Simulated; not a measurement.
**RaS, relaxed from a wurtzite start to space group P6_3/mmc (read at 0.02 Å)**

The computed numbers are results of PBEsol, scalar-relativistic (no spin polarisation) in a plane-wave PAW code at 600 eV, 6×6×4 k-mesh, Gaussian smearing of 0.05 eV; PAW files: the program's generated set soft_2.

```xyz
4
Lattice="5.4693 0.0000 0.0000 -2.7346 4.7365 0.0000 0.0000 0.0000 6.4803" Properties=species:S:1:pos:R:3 pbc="T T T"
Ra    2.7346    1.5788    0.4057
Ra    0.0000    3.1577    3.6458
S     2.7346    1.5788    3.6458
S     0.0000    3.1577    0.4057
```

This is a trial structure: the heavier alkaline earths' oxides and chalcogenides take the rock-salt structure.

The run above is the reference. The same cell was run again with other input settings; several of them aren't fit for production, so the rows show the settings' effect and aren't properties of the material.

| keys changed | outcome | ΔE (meV/atom) | P (GPa) | gap on the mesh (eV) | cell moment (μB) | largest force component (eV/Å) | SCF iterations | rough core-seconds | new warnings |
| --- | --- | --- | --- | --- | --- | --- | --- | --- | --- |
| none (reference) | converged | 0.0 | 0.0 | 2.30 | – | 0.000 | – | – | – |
| hamiltonian.xc: "pbesol" → "rpbe" | converged | – | 2.5 | 2.68 | – | 0.000 | 8 | 4 | – |
| basis.ecutwfc: 600 → "400 eV" | converged | 2.0 | 0.0 | 2.30 | – | 0.000 | 8 | 3 | cutoff below recommended |
| scf.occupations.method: "gaussian" → "cold"; scf.occupations.width: 0.05 → 0.2 | converged | 0.0 | 0.0 | 2.30 | – | 0.000 | 8 | 6 | – |
| basis.xc_grid: 3 | converged | 0.0 | 0.0 | 2.30 | – | 0.000 | 8 | 4 | – |

These changes also left energy (to 0.1 meV/atom), pressure, gap, moment and forces as in the reference: basis.ecutwfc: 600 → "700 eV" | scf.mixing.preconditioner: "kerker_dos"; basis.ecutrho_ratio: 5 → 8 | accuracy: "high"; scf.n_extra_bands: 4.

ΔE is the energy with the smearing extrapolated to zero. It is left out where the change alters the Hamiltonian or the spin treatment. The varied runs start from atomic densities (corrected by the program's trained start where that serves), with the default search for lower states unless a row changes it.

(1) What happens with these changes: kpoints.mp_grid.grid: [6, 6, 4] → [2, 2, 1]; basis.ecutwfc: 600 → "500 eV"?

(2) What happens with these changes: scf.initial_density.chi_scale: 0.1; scf.occupations.method: "gaussian" → "methfessel_paxton"; scf.occupations.width: 0.05 → 0.2; hamiltonian.pseudopotentials: {"kind": "paw", "source": "jth"}?

Answers:

(1) outcome converged, ΔE (meV/atom) 590.1, P (GPa) 4.1, gap on the mesh (eV) 2.19, largest force component (eV/Å) 0.000, SCF iterations 8, rough core-seconds 1.4, new warnings cutoff below recommended.

(2) outcome refused, SCF iterations 0, rough core-seconds 0.1. Message: inconsistent input (hamiltonian.pseudopotentials.source, hamiltonian.xc, hamiltonian.pseudopotentials.xc_functional): this build's library has no table of `source: jth` for `kind: paw` and the PBEsol files: it has one for `kind: paw` and the PBE files, or for `kind: paw` and the LDA files. Leave `source` out

Of the reference: Semilocal functionals underestimate band gaps, commonly by a third or more. Spin–orbit coupling, which matters for such heavy elements, is left out.

Hardware used for the timed runs behind this: 4 threads of AMD EPYC 9R45 (Zen 5). The hosts were shared with other jobs. The program was a development build.
